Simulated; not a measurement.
## Li3Pd: energy from the work of forces and stress

```
Li Pd
1.0
    -1.98074    1.98074    3.78852
     1.98074   -1.98074    3.78852
     1.98074    1.98074   -3.78852
Li Pd
3 1
Direct
  0.75000 0.25000 0.50000
  0.25000 0.75000 0.50000
  0.50000 0.50000 0.00000
  0.00000 0.00000 0.00000
```

The calculation used DFT PBEsol, scalar-relativistic, plane waves, PAW.

Cutoff 420 eV; k points 16×16×16 on the computed 4-atom cell (Γ-centred); Gaussian smearing, width 0.10 eV; no spin polarisation.

At the start the stress (GPa, compression positive, xx yy zz yz xz xy) is -1.35 -1.35 -1.97 0.00 0.00 0.00 and all forces are under 0.005 eV/Å. Each variant moves atoms by u and then strains the cell by ε, so an atom ends at (r + u)(1 + ε); shears are tensor components, each standing twice in ε. The starting volume is 59.45 Å³.

Variant 1: strain (xx yy zz yz xz xy, %) -0.88 -0.88 -9.88 0.00 0.00 0.00. There the stress is 3.59 3.59 3.35 0.00 0.00 0.00 GPa.

Variant 2: strain (xx yy zz yz xz xy, %) -4.63 -4.63 1.37 0.00 0.00 0.00. There the stress is 2.08 2.08 0.57 0.00 0.00 0.00 GPa.

Variant 3: strain (xx yy zz yz xz xy, %) -2.34 -2.34 -0.84 0.00 0.00 0.00. There the stress is 0.76 0.76 -0.07 0.00 0.00 0.00 GPa.

Variant 4: strain (xx yy zz yz xz xy, %) 0.36 0.36 -2.63 0.00 0.00 0.00. There the stress is -0.77 -0.77 -1.17 0.00 0.00 0.00 GPa.

Task: Estimate each change of free energy from forces and stresses by the trapezoid rule along the path (r + tu)(1 + tε), t from 0 to 1, and compare with the computed change.

Result: The derivative of the energy along the path is −F·u(1 + tε) for the atoms and −V σ(1 + tε)⁻¹ : ε for the cell, with F, σ and V taken at t (σ positive in compression; 1 eV/Å³ = 160.2 GPa). Averaging t = 0 and t = 1 gives, in meV per atom:
```
variant work on atoms work on cell sum computed
      1            0.0           7.6   7.6       5.5
      2            0.0           3.8   3.8       3.0
      3            0.0          -2.1  -2.1      -2.3
      4            0.0          -3.1  -3.1      -3.1
```

The rule is exact for a quadratic energy surface and overshoots a term ct³ by c/2, so the difference between the last two columns measures the net anharmonic part along the path (terms of opposite sign can cancel, and the finite basis adds a little): 1 to 36 % here.

Time and hardware: 5 timed runs behind this (PBEsol single point; inputs of 4 atoms) took 8.3 to 11 s of wall time each (median 10 s), on one thread (processor not recorded). The program was a development build.
